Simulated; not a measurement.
Relaxed-ion elastic tensor of MgSe (zinc blende, F-43m) in GPa (Voigt order), the unnamed program at the PBE level (PAW); density 3.18 g/cm³, 26.93 Å³ per atom.

```tsv
	1	2	3	4	5	6
1	57.3	38.8	38.8	0.0	0.0	0.0
2	38.8	57.3	38.8	0.0	0.0	0.0
3	38.8	38.8	57.3	0.0	0.0	0.0
4	0.0	0.0	0.0	23.5	0.0	0.0
5	0.0	0.0	0.0	0.0	23.5	0.0
6	0.0	0.0	0.0	0.0	0.0	23.5
```

Question: Is the crystal mechanically stable?

Answer: Yes: the smallest eigenvalue of C is 18.5 GPa.

Question: Work out the Voigt, Reuss and Hill averages.

Answer: K_V = 45.0, K_R = 45.0, K_H = 45.0; G_V = 17.8, G_R = 14.6, G_H = 16.2 GPa.

Question: Give Young's modulus, Poisson's ratio, Pugh's ratio and the universal anisotropy index.

Answer: E = 9KG/(3K + G) = 43.4 GPa; ν = 0.34; K/G = 2.78 (ductile by the Pugh limit of 1.75); A_U = 5G_V/G_R + K_V/K_R − 6 = 1.12.

Question: Estimate the sound speeds and the Debye temperature.

Answer: v_l = √((K + 4G/3)/ρ) = 4570 m/s, v_t = √(G/ρ) = 2260 m/s, mean 2530 m/s; Θ = (h/k)(3n/4πV)^(1/3) v_m = 252 K.

Question: Give the Zener ratio and Young's modulus along [100], [110] and [111].

Answer: A = 2C44/(C11 − C12) = 2.54; 1/E = S11 − 2(S11 − S12 − S44/2)Γ with Γ = 0, 1/4, 1/3 gives 26.0, 45.3, 60.1 GPa.

Question: Solve the Christoffel equation for the three sound speeds along [100], [110], [111].

Answer: Eigenvalues of C_ijkl n_j n_l equal ρv² (piezoelectric stiffening left out). In km/s, slowest first: [100] 2.72, 2.72, 4.24; [110] 1.71, 2.72, 4.74; [111] 2.10, 2.10, 4.90.

The cell is a constructed one: a structure type filled with these elements; the Crystallography Open Database copy checked does not list it. COD files the formula under space group No. 225, so this cell is another polymorph or a model. Its standing as an ambient phase is unchecked. The PBE relaxation kept the symmetry of its start; phonons on a q-mesh show no instability.

Potentials: the later of the program's two PAW sets.
